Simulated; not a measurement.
SrN$_{2}$ (MoSi2 or CaC2 type), relaxed with PBEsol (plane waves, PAW): a = b = 3.769 Å, c = 6.215 Å, α = β = γ = 90.00°.

- ΔH_f (eV/atom) = -0.62
- B₀ by P(V) fit (GPa) = 75.1
- highest Γ mode, no LO–TO term (cm⁻¹) = 1557

Problem. The same phase is relaxed and computed with LDA in the same code. What are the cell and these values now?

Solution. a = b = 3.7151 Å, c = 6.1569 Å, α = β = γ = 90.00°.

- ΔH_f (eV/atom) = -0.81
- B₀ by P(V) fit (GPa) = 85.5
- highest Γ mode, no LO–TO term (cm⁻¹) = 1593

Standing as an ambient phase not checked: SrN2, MoSi2 or CaC2 type. All cells were relaxed under the symmetry of their starts (and spin orders); stability against distortions was not tested throughout. Scalar-relativistic: spin–orbit coupling is off unless named, which matters more the heavier the elements.

Potentials: the later of the program's two PAW sets.

The program is a plane-wave DFT code.

Formation energies count from the lowest solids of the elements computed at the same level, not from gases.
